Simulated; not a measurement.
V2GeC:
```cif
data_C2Ge2V4
_chemical_formula_sum 'V4 Ge2 C2'
_space_group_name_H-M_alt 'P63/mmc'
_space_group_IT_number 194
_space_group_name_Hall '-P 6c 2c'
_cell_length_a 3.00204
_cell_length_b 3.00204
_cell_length_c 12.02460
_cell_angle_alpha 90.000
_cell_angle_beta 90.000
_cell_angle_gamma 120.000
loop_
_atom_site_label
_atom_site_type_symbol
_atom_site_symmetry_multiplicity
_atom_site_Wyckoff_symbol
_atom_site_fract_x
_atom_site_fract_y
_atom_site_fract_z
_atom_site_occupancy
V1 V 4 f 0.33333 0.66667 0.08869 1
Ge1 Ge 2 d 0.66667 0.33333 0.25000 1
C1 C 2 a 0.00000 0.00000 0.00000 1
```

Relaxed with r²SCAN.

Decompose the optical modes at the zone centre into irreducible representations, and say which are infrared and Raman allowed.

Point group 6/mmm: Γ_opt = A1g + 2A2u + 2B1g + 2B2u + E1g + 2E1u + 2E2g + 2E2u. Infrared: A2u, E1u. Raman: A1g, E1g, E2g.

Assign frequencies (DFPT, r²SCAN (plane waves, PAW)).

E2g 120, E2u 123, E1u 163, B2u 164, B1g 199, E2g 259, E1g 261, A2u 290, A1g 323, B1g 348, B2u 635, A2u 637, E1u 662, E2u 665 cm⁻¹.

Subscripts of B labels follow the axes of the standard setting.

Space group P6_3/mmc. The first step of the workflow began from a Materials Project structure, measured or hypothetical; the Crystallography Open Database copy checked does not list it. Its standing as an ambient phase is unchecked. The cell was relaxed with r²SCAN under the symmetry of its start; of distortions, only those at the zone centre were tested. No spin polarisation was allowed. As this level gives no gap, phonon frequencies hold no LO–TO term and depend on the k-mesh and smearing (Fermi–Dirac, 0.1 eV here).

Potentials: the later of the program's two PAW sets.
